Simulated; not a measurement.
Input:

Input:
```yaml
crystal:
  lattice:
    - [5.1787930088, 0.0, 0.0]
    - [0.0, 5.6210103665, 0.0]
    - [-0.0000665916, 0.0, 5.7903922017]
  atoms:
    - { symbol: Ag, position: [0.5, 0.0, 0.5] }
    - { symbol: Ag, position: [0.5, 0.5, 0.0] }
    - { symbol: Ag, position: [0.0, 0.5, 0.5] }
    - { symbol: Ag, position: [0.0, 0.0, 0.0] }
    - { symbol: F, position: [0.6900928134, 0.3008187961, 0.6221311238] }
    - { symbol: F, position: [0.3099071866, 0.6991812039, 0.3778688762] }
    - { symbol: F, position: [0.3099071866, 0.8008187961, 0.8778688762] }
    - { symbol: F, position: [0.6900928134, 0.1991812039, 0.1221311238] }
    - { symbol: F, position: [0.1900922669, 0.1991802099, 0.3778646463] }
    - { symbol: F, position: [0.8099077331, 0.8008197901, 0.6221353537] }
    - { symbol: F, position: [0.8099077331, 0.6991802099, 0.1221353537] }
    - { symbol: F, position: [0.1900922669, 0.3008197901, 0.8778646463] }
kpoints:
  mp_grid: { grid: [6, 5, 5] }
  band_path:
    path:
      - [[0.0, 0.0, 0.0], [0.0, 0.5, 0.0], [0.0, 0.5, 0.5], [0.0, 0.0, 0.5], [0.0, 0.0, 0.0], [-0.5, 0.0, 0.5], [-0.5, 0.5, 0.5], [0.0, 0.5, 0.0], [-0.5, 0.5, 0.0], [-0.5, 0.0, 0.0], [0.0, 0.0, 0.0]]  # Γ-Z-D-B-Γ-A-E-Z-C_2-Y_2-Γ
      - [VBM, CBM]
    npoints: 11
basis: { xc_grid: 2 }
hamiltonian:
  xc: pbesol
  pseudopotentials: { paw: { folder: ./paw }, kind: paw }
magnetization: { spin_polarized: true }
scf:
  n_extra_bands: 25
  convergence: { dr2_threshold: 0.0000000001 }
  occupations: { method: gaussian, width: 0.02 }
checkpoint: { write: static.run }
output:
  forces: true
  stress: true
  eigenvalues: true
  cutoff_correction: 700 eV
  dos:
    e_range: [-15.0, 12.0]
    de: 0.05
    nscf_kmesh: { grid: [8, 8, 7] }
    projected: { site_lists: { cell: [Ag, F] } }
```

Output (shortened):

```
Pseudopotential: Ag, paw, valence charge 19
Pseudopotential: F, paw, valence charge 7
Functional definition: PBEsol
Crystal: 12 atoms, lattice volume = 168.559 Å³
Basis set: ecut = 420 eV, 3301 PW (Γ), exchange–correlation on 72×80×80 points (8 copies of the dense FFT grid, shifted against one another)
Bands: 91, of which v1, the nominal top of the filled ones, is band 66 counted from 1 (65 counted from 0)
Symmetry: 4 space group operations
Space group: P21/c (ITA 14), of the structure as read, at distance tolerance 5.5e-5 Å
k-points: 48 of 150
SCF iter   1: F=—  HF=-36499.647834 eV  |F-HF|=—  |Δ(HF+E_count)|=         —  Δρ=1.08e-1 (↑1.08e-1 ↓1.08e-1)  dr2=6.56e1  dr2_m=2.44e-1  M=0.000 μB ∫|m|=0.217 μB  β_m=0.30  ethr=3.10e-3  ⟨swp⟩=6.0  Hψ=34073  notcnv=0  defer=618
preconditioner: auto → Kerker (q_TF=auto, 2.619 Å⁻¹)
spin=Collinear: Kerker preconditioning applied to the charge; magnetization (m = ρ↑ − ρ↓) channel mixes plain (no charge-response kernel on spin).
SCF iter   2: F=—  HF=-36485.766949 eV  |F-HF|=—  |Δ(HF+E_count)|=    1.39e1  Δρ=4.20e-2 (↑4.20e-2 ↓4.20e-2)  dr2=1.15e1  dr2_m=8.87e-2  M= 0.000 μB ∫|m|=0.367 μB  β_m=0.30  ethr=3.10e-3  ⟨swp⟩=3.0  Hψ=19379  notcnv=0  defer=1750
SCF iter   3: F=—  HF=-36483.412350 eV  |F-HF|=—  |Δ(HF+E_count)|=    2.35e0  Δρ=1.74e-2 (↑1.74e-2 ↓1.74e-2)  dr2=9.57e-1  dr2_m=2.88e-2  M= 0.000 μB ∫|m|=0.503 μB  β_m=0.30  ethr=3.10e-3  ⟨swp⟩=2.6  Hψ=14095  notcnv=0  defer=1800
SCF iter   4: F=—  HF=-36483.512502 eV  |F-HF|=—  |Δ(HF+E_count)|=   1.00e-1  Δρ=5.92e-3 (↑5.92e-3 ↓5.92e-3)  dr2=1.72e-1  dr2_m=1.40e-2  M= 0.000 μB ∫|m|=0.545 μB  β_m=0.30  ethr=7.25e-4  ⟨swp⟩=2.8  Hψ=16609  notcnv=0  defer=1808
SCF iter   5: F=—  HF=-36483.502365 eV  |F-HF|=—  |Δ(HF+E_count)|=   1.01e-2  Δρ=4.29e-3 (↑4.29e-3 ↓4.29e-3)  dr2=5.03e-2  dr2_m=7.77e-3  M=0.000 μB ∫|m|=0.626 μB  β_m=1.00  ethr=1.30e-4  ⟨swp⟩=2.6  Hψ=11719  notcnv=0  defer=1808
SCF iter   6: F=—  HF=-36483.511342 eV  |F-HF|=—  |Δ(HF+E_count)|=   8.98e-3  Δρ=2.11e-3 (↑2.11e-3 ↓2.09e-3)  dr2=7.75e-3  dr2_m=4.52e-3  M= 0.000 μB ∫|m|=0.790 μB  β_m=1.00  ethr=3.81e-5  ⟨swp⟩=2.6  Hψ=16401  notcnv=0  defer=1808
SCF iter   7: F=—  HF=-36483.519226 eV  |F-HF|=—  |Δ(HF+E_count)|=   7.88e-3  Δρ=1.93e-3 (↑1.78e-3 ↓1.93e-3)  dr2=1.56e-3  dr2_m=4.71e-3  M=0.001 μB ∫|m|=0.952 μB  β_m=1.00  ethr=5.87e-6  ⟨swp⟩=2.0  Hψ=13612  notcnv=0  defer=1808
SCF iter   8: F=—  HF=-36483.524490 eV  |F-HF|=—  |Δ(HF+E_count)|=   5.26e-3  Δρ=1.97e-3 (↑1.97e-3 ↓1.74e-3)  dr2=4.83e-4  dr2_m=5.13e-3  M= 0.000 μB ∫|m|=1.121 μB  β_m=1.00  ethr=1.18e-6  ⟨swp⟩=2.0  Hψ=13672  notcnv=0  defer=1808
Mixer restart at iter 13: flushing history
spin-set hold released at iteration 13 (site moments contracting)
SCF iter  23: F=-36483.556262 eV  HF=-36483.556262 eV  |F-HF|=1.46e-11  |Δ(HF+E_count)|=  3.93e-10  Δρ=1.39e-7 (↑1.35e-7 ↓1.39e-7)  dr2=9.23e-11  dr2_m=9.99e-13  M=0.000 μB ∫|m|=1.864 μB  ethr=1.00e-12  ⟨swp⟩=10.2  Hψ=49816  notcnv=0
SCF 1 converged in 23 iterations: F = -36483.556262 eV  dr2 = 9.23e-11
NSCF: frozen V_eff on 80 k-points
NSCF: frozen V_eff on 80 k-points
NSCF: frozen V_eff on 80 k-points
NSCF: frozen V_eff on 80 k-points
NSCF: frozen V_eff on 80 k-points
NSCF: frozen V_eff on 27 k-points
NSCF: frozen V_eff on 18 k-points
NSCF: frozen V_eff on 69 k-points
NSCF: frozen V_eff on 57 k-points
NSCF: frozen V_eff on 24 k-points
NSCF: frozen V_eff on 52 k-points
NSCF: frozen V_eff on 52 k-points
NSCF: frozen V_eff on 24 k-points
NSCF: frozen V_eff on 52 k-points
NSCF: frozen V_eff on 16 k-points
NSCF: frozen V_eff on 123 k-points
NSCF: frozen V_eff on 145 k-points
SCF converged after 23 iterations
Magnetization: 0.0000 μB (66.0000 up, 66.0000 down)
Absolute magnetization: 1.8685 μB (∫|ρ↑−ρ↓|, with the PAW one-centre terms)
Spin contamination: 0.7884 ħ² per cell (⟨S²⟩ above its minimum at these occupations)
Per-site moments (μB) at R_I (Å): [(-0.2868209528667131, 0.8581986581730028), (-0.28682095286671316, 0.858198658173003), (0.28682469714736164, 0.8582065881636161), (0.2868246971473619, 0.8582065881636158), (0.0010530156960615411, 0.858198658173003), …
Free energy (F): -36483.556262 eV
Harris-Foulkes:  -36483.556262 eV  (|F-HF|=1.46e-11)
Internal energy: -36483.556262 eV  (E = F + TS)
E sigma→0 (E₀):  -36483.556262 eV
Estimated correction to a cutoff of 700 eV: -0.042536 eV
Fermi energy:    6.336223 eV
--- Per-component energies (eV) ---
  E_band       = -1823.196422
  E_kinetic    = 3424.180053
  E_local      = -15800.414697  (includes V_loc(G=0)·N_el)
  E_nonlocal   = 842.862263
  E_hartree    = 6921.088133
  E_xc         = -1225.644710
  E_vxc        = -1568.696047  (∫ρ·V_xc dr)
  E_paw        = -17127.191308  (= ΣΔE_a)
  E_vpaw       = -2563.311153  (= ΣTr[D̂ρ^β])
  E_aug_tail   = 0.007297  (compensation charges beyond the density's cutoff)
  E_ewald      = -13520.073795
  E_core_change = 1.630502  (= ΣΔE_core)
  E_smearing   =  0.000000  (= −TS)
  E_closure    =  0.000000  (closes the sum)
  Σ components = -36483.556262   (vs F -36483.556262, Δ=0.00e0)
  [band-id]    e_kinetic+e_local+e_nonlocal+2·e_hartree+e_vxc+e_vpaw+e_augmentation_tail = -1823.196017   (vs E_band -1823.196422, Δ=4.05e-4)
--- Forces (eV/Å), atoms counted from 1 ---
  atom   1  Ag     0.00000000     0.00000000     0.00000000
  atom   2  Ag     0.00000000     0.00000000     0.00000000
  atom   3  Ag     0.00000000     0.00000000     0.00000000
  atom   4  Ag     0.00000000     0.00000000     0.00000000
  atom   5  F      0.00056470    -0.00027104    -0.00004890
  atom   6  F     -0.00056470     0.00027104     0.00004890
  atom   7  F     -0.00056470    -0.00027104     0.00004890
  atom   8  F      0.00056470     0.00027104    -0.00004890
  atom   9  F      0.00056135     0.00029995     0.00006960
  atom  10  F     -0.00056135    -0.00029995    -0.00006960
  atom  11  F     -0.00056135     0.00029995    -0.00006960
  atom  12  F      0.00056135    -0.00029995     0.00006960
  max |Σ_I F_I| component: 0.00e0 eV/Å
--- Stress (GPa, compression-positive) ---
        0.006189       0.000000       0.000152
        0.000000       0.012067       0.000000
        0.000152       0.000000       0.013602
  P = ⅓ Tr σ = 0.0106 GPa (0.106 kbar)
--- Band table (eV; the first three rows and the last of 96) ---
  k-point 0 ↑: bands = ["-84.4586", "-84.4585", "-84.1873", "-84.1873", "-48.1796", "-48.1796", "-48.1616", "-48.1608", "-47.8298", "-47.8297", "-47.8001", "-47.7992", "-47.5281", "-47.5275", "-47.4255", "-47.4250", "-16.1297", "-15.8140", "-15.7390", …
  k-point 1 ↑: bands = ["-84.4586", "-84.4585", "-84.1873", "-84.1873", "-48.1796", "-48.1796", "-48.1615", "-48.1609", "-47.8298", "-47.8297", "-47.8000", "-47.7993", "-47.5280", "-47.5275", "-47.4255", "-47.4250", "-16.1042", "-15.8540", "-15.7415", …
  k-point 2 ↑: bands = ["-84.4586", "-84.4585", "-84.1873", "-84.1873", "-48.1796", "-48.1796", "-48.1613", "-48.1611", "-47.8297", "-47.8297", "-47.7998", "-47.7995", "-47.5279", "-47.5277", "-47.4253", "-47.4252", "-16.0347", "-15.9413", "-15.7324", …
  k-point 47 ↓: bands = ["-84.4586", "-84.4586", "-84.1872", "-84.1872", "-48.1797", "-48.1797", "-48.1613", "-48.1613", "-47.8296", "-47.8296", "-47.7996", "-47.7995", "-47.5279", "-47.5278", "-47.4252", "-47.4251", "-15.8249", "-15.8232", "-15.8064", …
```

Cost: around 12 core-minutes (rough) on shared cores.

Space group Pbca. The first step of the workflow began from a Materials Project structure, measured or hypothetical; the Crystallography Open Database files this formula in space group No. 61, but the cells were not matched. Whether it is the stable phase at ambient conditions was not checked. The PBEsol relaxation kept the symmetry of its start, as lowered by the spin order; its stability against distortions is not shown here. The run started spin-polarised, from site moments left out of the input above. Spin order of the final state: antiferromagnetic, the only order run, not a proven ground state. No Hubbard U is applied. A crystal of weakly bound layers computed without a dispersion correction: the cell and the soft elastic constants depend strongly on that. Point labels and valley counts follow the cell and symmetry of the run, lower than the named group. Spin–orbit coupling is left out wherever it is not named.

Potentials: the earlier of the program's two PAW sets. The files were generated under PBE; for other functionals the program regenerates the frozen cores, and for LDA and PBEsol the local potential too.

The program is a plane-wave DFT code.
